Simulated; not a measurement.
# Property card for BiB

BiB (rock salt, Fm-3m), a = b = c = 5.2570 Å, α = β = γ = 90.00°; the cell used has 2 atoms.

Space group Fm-3m (No. 225), rock salt; conventional cell a = 5.257 Å, b = 5.257 Å, c = 5.257 Å, α = 90.00°, β = 90.00°, γ = 90.00°.

Method: plane-wave PAW r²SCAN. The cell and atoms are relaxed at this level. Other levels are named where they apply.

Cell and energy:

```json
{
  "volume_per_atom": "18.16 Å³",
  "density": "10.05 g/cm³",
  "Formation energy from the elements (no fitted shifts)": "1.24 eV/atom"
}
```

Electronic structure:

```json
{
 "electronic_character": "metallic (no gap)",
 "Density of states at the Fermi level": "0.45 states/eV per atom (mean over ±0.08 eV)"
}
```

Mechanics:

```json
{
 "Bulk modulus (Birch–Murnaghan fit)": "85.8 GPa",
 "Pressure derivative B′": "4.1",
 "Elastic constants (relaxed ions, GPa)": "C11 = 168, C12 = 45.0, C44 = 43.9",
 "mechanical_stability": "stable (all eigenvalues of C positive)",
 "hill_bulk_and_shear_moduli": "86.1 and 50.3 GPa",
 "Young's modulus": "126 GPa",
 "Poisson's ratio": "0.26",
 "debye_temperature_from_the_elastic_constants": "282 K"
}
```

A made-up cell: these elements were put on the sites of a structure type; neither database checked (COD, Materials Project) lists it. Its standing as an ambient phase is unchecked. The cell was relaxed with r²SCAN under the symmetry of its start; its stability against distortions is not shown here. As this level gives no gap, shear constants depend on the k-mesh and smearing (Fermi–Dirac, 0.1 eV here). The references are the lowest solids computed at this level, not always the standard phases. Scalar-relativistic: spin–orbit coupling is off unless named, which matters more the heavier the elements.

Potentials: the later of the program's two PAW sets.
